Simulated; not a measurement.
InAs (zinc blende) was relaxed and computed twice (plane waves, PAW), once with LDA and once with PBEsol.

```json
[
 {"": "cell", "run 1": "a = 6.0256 Å, b = 6.0256 Å, c = 6.0256 Å, α = 90.00°, β = 90.00°, γ = 90.00°", "run 2": "a = b = c = 6.087 Å, α = β = γ = 90.00°"},
 {"": "ΔH_f (eV/atom)", "run 1": "-0.21", "run 2": "-0.20"},
 {"": "B₀ by P(V) fit (GPa)", "run 1": "60.0", "run 2": "55.6"},
 {"": "K_Hill (GPa)", "run 1": "60.0", "run 2": "55.6"},
 {"": "G_Hill (GPa)", "run 1": "28.3", "run 2": "26.6"},
 {"": "highest Γ mode, no LO–TO term (cm⁻¹)", "run 1": "215", "run 2": "209"},
 {"": "Θ_D (K)", "run 1": "244", "run 2": "238"}
]
```

Problem. Which run used which functional?

Solution. Run 1 is LDA, run 2 is PBEsol.

All cells were relaxed under the symmetry of their starts (and spin orders); stability against distortions was not tested throughout. Scalar-relativistic: spin–orbit coupling is off unless named, which matters more the heavier the elements.

Potentials: the earlier of the program's two PAW sets. The files were generated under PBE; for other functionals the program regenerates the frozen cores, and for LDA and PBEsol the local potential too.

The program is a plane-wave DFT code.

Formation energies count from the lowest solids of the elements computed at the same level, not from gases.
